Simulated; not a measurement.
K$_{3}$AuO (anti-perovskite, Pm-3m) at seven volumes, the unnamed program at the r²SCAN level (PAW), scaled uniformly. One row is withheld.

```csv
V (Å³/atom),P (GPa),gap on the k-mesh (eV)
25.952,2.54,0.61
26.808,1.54,0.65
27.664,0.70,0.68
28.519,-0.01,0.72
29.375,?,?
30.230,-1.12,0.77
31.086,-1.55,0.79
```

**Question.** Fit the shown pressures and predict the withheld one.

**Answer.** P = (3/2)B₀(x^(7/2) − x^(5/2))[1 + (3/4)(B′ − 4)(x − 1)] with x = (V₀/V)^(2/3). Least squares on the six rows gives V₀ = 28.505 Å³/atom, B₀ = 21.8 GPa, B′ = 4.59. At V = 29.375, x = 0.9802 and P = -0.61 GPa. The run itself gave -0.61 GPa.

**Question.** Do the same for the gap.

**Answer.** A parabola in y = ln(V/V₀) gives E_g = 0.72 + (1.0)y + (-2)y² eV; with the coefficients unrounded, y = 0.0301 gives 0.74 eV. The run gave 0.74 eV.

The first step of the workflow began from a Materials Project structure, measured or hypothetical; the Crystallography Open Database files this formula in space group No. 221, but the cells were not matched. Whether it is the stable phase at ambient conditions was not checked. Symmetry was held in the r²SCAN relaxation; its stability against distortions is not shown here. Scalar-relativistic: spin–orbit coupling is off unless named, which matters more the heavier the elements.

Potentials: the later of the program's two PAW sets.
